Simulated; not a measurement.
# MgCdS₄ and its competing phases

The calculation used DFT PBE, scalar-relativistic, plane waves, PAW. Settings: cutoff 420 eV, Γ-centred meshes spaced at most about 0.3 Å⁻¹, and about 0.25 Å⁻¹ or finer for metals (2π included), Gaussian smearing. No spin polarisation.

The zero of energy is the elements' standard structures at the same level; no fitted shifts are applied.

Temperature and zero-point effects are left out. The reference form of S is held partly by dispersion forces, which this level lacks.

The competitors are the elements and 16 reference phases of this chemical system (from databases or known types, among them Cd2S, CdS, CdS2, Mg15Cd, Mg2Cd, Mg3Cd, Mg5Cd, Mg7Cd), relaxed at the same level; other known phases may be missing.

The candidate was reached from: Na4TeSe type (P4/mmm).

Space group P4/mmm (No. 123). a = 4.061 Å, b = 4.061 Å, c = 7.384 Å, α = 90.00°, β = 90.00°, γ = 90.00°
```json
{"atom": "Mg", "site": "1d", "symmetry": "4/mmm", "x": "0.5000", "y": "0.5000", "z": "0.5000"}
{"atom": "Cd", "site": "1a", "symmetry": "4/mmm", "x": "0.0000", "y": "0.0000", "z": "0.0000"}
{"atom": "S", "site": "4i", "symmetry": "2mm.", "x": "0.5000", "y": "0.0000", "z": "0.7412"}
```

The lowest competing mixture at this composition:

```csv
phase,space group,source,share of atoms,ΔE_f (eV/atom)
S,-,element,0.3333,-0.0011
CdS,P6_3mc (No. 186),COD,0.3333,-0.660
MgS,Fm-3m (No. 225),textbook type,0.3333,-1.444
```

The lowest database cell of S (-0.0011) lies slightly below the reference, hence the non-zero entry.

**Question.** What are the hull's energy here, the candidate's formation energy and its margin?

**Answer.** The hull lies at -0.702 eV/atom, the weighted sum of the last column. The candidate has -0.169 eV/atom, which is 0.53 eV/atom above it. The candidate matches no cell in the subsets of the Crystallography Open Database and the Materials Project at hand. A phase this far over the hull is unlikely to be made.
